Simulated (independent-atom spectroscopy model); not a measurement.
Simulated survey. Each area is atoms × Dirac-Hartree-Slater cross section × dipole angular factor (unpolarised light) × TPP-2M mean free path, with flat transmission and tabulated elemental binding energies, so there are no chemical shifts. The TPP-2M gap parameter is set to 0, which shortens the paths if the solid is an insulator. Listed are full shells bound by more than 14 eV, with kinetic energy above 150 eV and area above 1 % of the strongest (a doublet is listed only if both partners pass the cuts on binding and kinetic energy, and then whole if its stronger partner passes 1 %); Auger lines and the 2s levels of N, O and F are left out, and shallow levels are bands in real solids. Conditions: photon energy 1486.7 eV, 90° between source and analyser; density 11.124 g/cm³.

Task: Which composition gives this spectrum?

| binding energy (eV) | relative intensity |
| --- | --- |
| 23.9 | 14.7 |
| 24.9 | 10.3 |
| 48.0 | 4.1 |
| 60.8 | 28.6 |
| 63.0 | 1.8 |
| 63.8 | 22.5 |
| 83.6 | 25.7 |
| 95.2 | 1.9 |
| 137.1 | 7.9 |
| 296.3 | 36.7 |
| 311.9 | 24.6 |
| 484.9 | 100.0 |
| 493.2 | 68.8 |
| 495.8 | 17.3 |
| 577.8 | 6.2 |
| 691.1 | 5.4 |
| 714.6 | 57.6 |
| 756.5 | 26.9 |
| 884.7 | 18.4 |

In this model the signal per atom, relative to the largest, is 1.00 for the peak at 484.9, 0.857 for the peak at 296.3.

A. SnIr
B. Sn₄Ir
C. Sn₇Ir₃
D. Sn₇Ir₅

Result: C. Assignments: 23.9 Sn 4d5/2, 24.9 Sn 4d3/2, 48.0 Ir 5p3/2, 60.8 Ir 4f7/2, 63.0 Ir 5p1/2, 63.8 Ir 4f5/2, 83.6 Sn 4p, 95.2 Ir 5s, 137.1 Sn 4s, 296.3 Ir 4d5/2, 311.9 Ir 4d3/2, 484.9 Sn 3d5/2, 493.2 Sn 3d3/2, 495.8 Ir 4p3/2, 577.8 Ir 4p1/2, 691.1 Ir 4s, 714.6 Sn 3p3/2, 756.5 Sn 3p1/2, 884.7 Sn 3s. Intensity over signal per atom gives Sn 100.0/1.00 ≈ 100, Ir 36.7/0.857 ≈ 43, in the ratio 7 : 3.
